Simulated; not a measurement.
PtS:
```
CELL_PARAMETERS angstrom
      3.53185     0.00000     0.00000
      0.00000     3.53185     0.00000
      0.00000     0.00000     6.11146
ATOMIC_POSITIONS crystal
  Pt 0.50000 0.00000 0.50000
  Pt 0.00000 0.50000 0.00000
  S  0.00000 0.00000 0.75000
  S  0.00000 0.00000 0.25000
```

This is the PBE-relaxed structure.

### Question
All from PBE (plane waves, PAW), unless another level is named. Predict the band gap.

### Answer
0.42 eV (direct).

### Question
Next, the formation energy from the elements (no fitted shifts)?

### Answer
-0.44 eV/atom.

### Question
Predict the valence-band maximum.

### Answer
at M.

Space group P4_2/mmc. The workflow started from a Materials Project entry (that database holds measured and hypothetical structures alike); the Crystallography Open Database files this formula in space group No. 131, but the cells were not matched. Its standing as an ambient phase is unchecked. The PBE relaxation kept the symmetry of its start; whether a distortion lowers the energy is not shown. The run is not spin-polarised. The references are the lowest solids computed at this level, not always the standard phases. Spin–orbit coupling is left out wherever it is not named.

Potentials: the later of the program's two PAW sets.
